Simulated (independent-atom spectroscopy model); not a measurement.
# X-ray reflectivity of TaN / MgO

Simulated: specular X-ray reflectivity by Parratt recursion with Névot-Croce roughness and Henke factors; no beam divergence or background; θ is the grazing angle of incidence, not 2θ. Photon energy 8047.8 eV; layers from the top.

```
layer  density (g/cm³)  thickness (nm)  roughness of its top (nm)
  TaN            13.83            2.69                       0.69
  MgO             3.58       substrate                        0.9
```

| θ (°) | log₁₀ R |
| --- | --- |
| 0.1 | -0.02 |
| 0.15 | -0.03 |
| 0.2 | -0.04 |
| 0.25 | -0.06 |
| 0.3 | -0.33 |
| 0.35 | -0.53 |
| 0.4 | -0.69 |
| 0.45 | -0.84 |
| 0.5 | -0.98 |
| 0.55 | -1.12 |
| 0.6 | -1.26 |
| 0.65 | -1.40 |
| 0.7 | -1.53 |
| 0.75 | -1.67 |
| 0.8 | -1.81 |
| 0.85 | -1.96 |
| 0.9 | -2.11 |
| 0.95 | -2.26 |
| 1 | -2.42 |
| 1.05 | -2.58 |
| 1.1 | -2.75 |
| 1.15 | -2.92 |
| 1.2 | -3.10 |
| 1.25 | -3.28 |
| 1.3 | -3.47 |
| 1.35 | -3.66 |
| 1.4 | -3.85 |
| 1.45 | -4.04 |
| 1.5 | -4.23 |
| 1.55 | -4.40 |
| 1.6 | -4.56 |
| 1.65 | -4.70 |
| 1.7 | -4.82 |
| 1.75 | -4.93 |
| 1.8 | -5.02 |
| 1.85 | -5.11 |
| 1.9 | -5.19 |
| 1.95 | -5.28 |
| 2 | -5.37 |
| 2.05 | -5.47 |
| 2.1 | -5.57 |
| 2.15 | -5.68 |
| 2.2 | -5.79 |
| 2.25 | -5.91 |
| 2.3 | -6.03 |
| 2.35 | -6.16 |
| 2.4 | -6.30 |
| 2.45 | -6.44 |
| 2.5 | -6.58 |
| 2.55 | -6.73 |

The reflectivity stays below one half from 0.3° on. Away from its ends the grid shows no minima deeper than 0.02 in log₁₀ R, and log₁₀ R is -6.7 at 2.55°.
